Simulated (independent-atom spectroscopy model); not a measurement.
Line intensities are computed for a thin foil, without absorption or detector efficiency. Only a fixed set of main lines is modelled (Kα, Kβ; from Sc Lℓ, Lη, Lα, Lβ1-4,6,15, Lγ1-3; from Gd Mα and Mβ, which are rough), and Siegbahn partners within 80 eV are merged at their weighted mean. Lines under 0.5 % are left out. Conditions: 60 keV beam, spectrum up to 20 keV.

Q: Every element of the compound shows at least one peak. Which elements are present, and in what ratio?

```tsv
energy (keV)	relative intensity
0.525	100.0
1.979	80.2
2.052	31.0
2.347	80.0
2.444	41.2
8.041	1.8
9.167	36.4
9.184	1.8
10.450	3.5
10.510	2.2
10.551	30.7
10.708	13.1
10.868	2.6
10.919	6.7
12.307	1.4
12.513	2.5
12.614	11.2
12.620	6.6
12.794	1.6
12.841	0.55
12.924	0.70
14.765	2.3
```

In this model the signal per atom, relative to the largest, is 0.356 for the peak at 0.525, 1.00 for the peak at 1.979, 0.997 for the peak at 2.347.

A: Ir₂Pb₂O₇. Assignments: 0.525 O Kα1,2, 1.979 Ir Mα1,2, 2.052 Ir Mβ, 2.347 Pb Mα1,2, 2.444 Pb Mβ, 8.041 Ir Lℓ, 9.167 Ir Lα1,2, 9.184 Pb Lℓ, 10.450 Pb Lα2, 10.510 Ir Lβ4, 10.551 Pb Lα1, 10.708 Ir Lβ1, 10.868 Ir Lβ3, 10.919 Ir Lβ2,15, 12.307 Pb Lβ4, 12.513 Ir Lγ1, 12.614 Pb Lβ1, 12.620 Pb Lβ2,15, 12.794 Pb Lβ3, 12.841 Ir Lγ2, 12.924 Ir Lγ3, 14.765 Pb Lγ1. Intensity over signal per atom gives O 100.0/0.356 ≈ 280, Ir 80.2/1.00 ≈ 80, Pb 80.0/0.997 ≈ 80, in the ratio 7 : 2 : 2.
